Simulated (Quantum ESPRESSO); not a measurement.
Field gradients of KSc(MoO4)2 from a PBE PAW density (pw.x of a modified build of Quantum ESPRESSO, JTH datasets) with the all-electron reconstruction of Petrilli and co-workers, 22.5 Ha, k-mesh 5×5×3 through Γ:

```yaml
crystal:
  lattice:
    - [5.88499, 0.00000, 0.00000]
    - [-2.94250, 5.09655, 0.00000]
    - [0.00000, 0.00000, 7.40487]
  atoms:
    - { symbol: K, position: [0.00000, 0.00000, 0.50000] }
    - { symbol: Sc, position: [0.00000, 0.00000, 0.00000] }
    - { symbol: Mo, position: [0.33333, 0.66667, 0.24818] }
    - { symbol: Mo, position: [0.66667, 0.33333, 0.75182] }
    - { symbol: O, position: [0.32900, 0.16450, 0.82808] }
    - { symbol: O, position: [0.67100, 0.83550, 0.17192] }
    - { symbol: O, position: [0.83550, 0.16450, 0.82808] }
    - { symbol: O, position: [0.16450, 0.83550, 0.17192] }
    - { symbol: O, position: [0.83550, 0.67100, 0.82808] }
    - { symbol: O, position: [0.16450, 0.32900, 0.17192] }
    - { symbol: O, position: [0.33333, 0.66667, 0.48437] }
    - { symbol: O, position: [0.66667, 0.33333, 0.51563] }
```
Geometry: a computed entry of the Materials Project; it was not checked against measured cells. It is KSc(MoO4)2 in P-3m1; whether this form has been observed was not checked. Stability against distortions was not tested. Forces on the atoms reach 0.97 eV/Å at this level. The run has no spin polarisation.

Vzz is the sum of three terms, each taken along its main axis: the smooth valence density, the ions (nucleus and frozen core) with the augmentation charges of all other spheres, and the all-electron minus smooth density in the atom's own sphere. The split hangs on the datasets.  Cores are frozen. Against all-electron runs on small test molecules, this scheme's |Vzz| missed by +10 % on K, −11 % on Sc, +6 % on Mo, −2 to +6 % on O.

| site | smooth valence density | ions and other spheres | own sphere | Vzz (a.u.) |
|---|---|---|---|---|
| K (atom 1) | -0.133 | 0.119 | (withheld) | (withheld) |
| Sc (atom 2) | -0.065 | 0.065 | (withheld) | (withheld) |
| Mo (atoms 3, 4) | -0.002 | -0.005 | (withheld) | (withheld) |
| O1 (atoms 5, 6, 7, 8, 9, 10) | -0.623 | 0.721 | (withheld) | (withheld) |
| O2 (atoms 11, 12) | -0.438 | 0.489 | (withheld) | (withheld) |

Question: Complete the blanks.

Answer: 
- K (atom 1), own sphere: -0.183
- K (atom 1), Vzz (a.u.): -0.197
- Sc (atom 2), own sphere: -0.112
- Sc (atom 2), Vzz (a.u.): -0.111
- Mo (atoms 3, 4), own sphere: 0.276
- Mo (atoms 3, 4), Vzz (a.u.): 0.270
- O1 (atoms 5, 6, 7, 8, 9, 10), own sphere: 0.200
- O1 (atoms 5, 6, 7, 8, 9, 10), Vzz (a.u.): 0.299
- O2 (atoms 11, 12), own sphere: 0.010
- O2 (atoms 11, 12), Vzz (a.u.): 0.062
